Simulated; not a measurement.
**Al₅BN₆ and its competing phases**

Level of theory: DFT PBE, scalar-relativistic, plane waves, PAW. All cells share a 420 eV cutoff and Γ-centred k meshes spaced at most about 0.3 Å⁻¹ (2π included). No spin polarisation.

Energies over the elements count from the elements' standard structures at the same level (N₂ as a molecule), with no fitted energy shifts.

Temperature and zero-point effects are left out. Weakly bound directions are ill-defined at this level, which has no dispersion term (Al5BN6 P-6m2, BN P6_3/mmc).

The competitors are the elements and 6 reference phases of this chemical system (from databases or known types, among them AlBN2, AlN, B13N2, BN), relaxed at the same level; other known phases may be missing.

The candidate was reached from: B/Al ordered on a cell of BN.

```cif
data_structure
_symmetry_space_group_name_H-M 'P-6m2'
_symmetry_Int_Tables_number 187
_cell_length_a 3.0532
_cell_length_b 3.0532
_cell_length_c 27.4088
_cell_angle_alpha 90.000
_cell_angle_beta 90.000
_cell_angle_gamma 120.000
_cell_volume 221.27
loop_
_atom_site_label
_atom_site_type_symbol
_atom_site_symmetry_multiplicity
_atom_site_Wyckoff_symbol
_atom_site_fract_x
_atom_site_fract_y
_atom_site_fract_z
_atom_site_occupancy
Al1 Al 1 c 0.33333 0.66667 0.00000 1
Al2 Al 2 h 0.33333 0.66667 0.32961 1
Al3 Al 2 g 0.00000 0.00000 0.83517 1
B1 B 1 b 0.00000 0.00000 0.50000 1
N1 N 1 e 0.66667 0.33333 0.00000 1
N2 N 2 i 0.66667 0.33333 0.32969 1
N3 N 2 i 0.66667 0.33333 0.83517 1
N4 N 1 f 0.66667 0.33333 0.50000 1
```

The lowest competing mixture at this composition:

```
phase         space group             source  share of atoms  ΔE_f (eV/atom)
  AlN    P6_3mc (No. 186)                COD          0.8333          -1.368
   BN  P6_3/mmc (No. 194)  Materials Project          0.1667          -1.252
```

Task: What are the hull's energy here, the candidate's formation energy and its margin?

Result: The hull lies at -1.349 eV/atom, the weighted sum of the last column. The candidate has -0.622 eV/atom, which is 0.73 eV/atom above it. The candidate matches no cell in the subsets of the Crystallography Open Database and the Materials Project at hand. The margin is far too high for a likely synthesis.
